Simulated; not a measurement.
W2CO2:
```xyz
5
Lattice="3.0905 0.0000 0.0000 -1.5452 2.6764 0.0000 0.0000 0.0000 35.0000" Properties=species:S:1:pos:R:3 pbc="T T F"
O      0.0000     1.7843    15.2784
W      1.5452     0.8921    16.4013
C      0.0000     0.0000    17.5000
W      0.0000     1.7843    18.5987
O      1.5452     0.8921    19.7216
```
Free-standing layer in the xy plane with vacuum along z and no interaction between images.

In-plane strain on the r²SCAN+D4-relaxed layer, atoms relaxed; plane-wave PAW r²SCAN+D4. Strained cells keep their symmetry and size, so buckling under compression is not allowed; words on stability below refer to the unstrained layer.

```tsv
strain x / y (%)	ΔE (meV/atom)	tension xx (N/m)	tension yy (N/m)	thickness (Å)	work function (eV)
-4 / -4	75.9	-19.45	-19.45	4.63	5.85
-2 / -2	(withheld)	(withheld)	(withheld)	(withheld)	(withheld)
-1 / 0	(withheld)	(withheld)	(withheld)	(withheld)	(withheld)
0 / 0	0.0	0.00	0.00	4.44	5.96
1 / 0	1.2	2.13	1.74	4.42	5.98
2 / 2	16.5	7.61	7.61	4.36	6.04
4 / 4	63.6	14.33	14.33	4.28	6.16
```

**Question.** Complete the blanks.

**Answer.** 
- -1 / 0, ΔE (meV/atom): 1.5
- -1 / 0, tension xx (N/m): -2.88
- -1 / 0, tension yy (N/m): -1.53
- -1 / 0, thickness (Å): 4.46
- -1 / 0, work function (eV): 5.95
- -2 / -2, ΔE (meV/atom): 18.4
- -2 / -2, tension xx (N/m): -9.28
- -2 / -2, tension yy (N/m): -9.28
- -2 / -2, thickness (Å): 4.53
- -2 / -2, work function (eV): 5.87

Space group P-3m1 (M2XT2 MXene (fcc sites)-type). The layer was typed in or built on a layer type; whether it exists free-standing was not checked. The r²SCAN+D4 relaxation kept the symmetry of its start; whether a distortion lowers the energy is not shown. No spin polarisation was allowed. No Hubbard U is applied. Spin–orbit coupling is left out wherever it is not named.

Potentials: the later of the program's two PAW sets.
